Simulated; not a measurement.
NbP (CsCl type, Pm-3m) at seven volumes, plane-wave PAW PBEsol, scaled uniformly. One row is withheld.

```
V (Å³/atom)  P (GPa)
-----------  -------
13.276         23.96
13.714             ?
14.152          6.75
14.589          0.00
15.027         -5.75
15.465        -10.67
15.902        -14.86
```

Fit the shown pressures and predict the withheld one.

P = (3/2)B₀(x^(7/2) − x^(5/2))[1 + (3/4)(B′ − 4)(x − 1)] with x = (V₀/V)^(2/3). Least squares on the six rows gives V₀ = 14.590 Å³/atom, B₀ = 207 GPa, B′ = 4.28. At V = 13.714, x = 1.0421 and P = 14.64 GPa. The run itself gave 14.67 GPa.

A made-up cell: these elements were put on the sites of a structure type; neither database checked (COD, Materials Project) lists it. COD files the formula under space group No. 141, so this cell is another polymorph or a model. Its standing as an ambient phase is unchecked. The PBEsol relaxation kept the symmetry of its start; of distortions, only those at the zone centre were tested. The run is not spin-polarised.

Potentials: the earlier of the program's two PAW sets. The files were generated under PBE; for other functionals the program regenerates the frozen cores, and for LDA and PBEsol the local potential too.
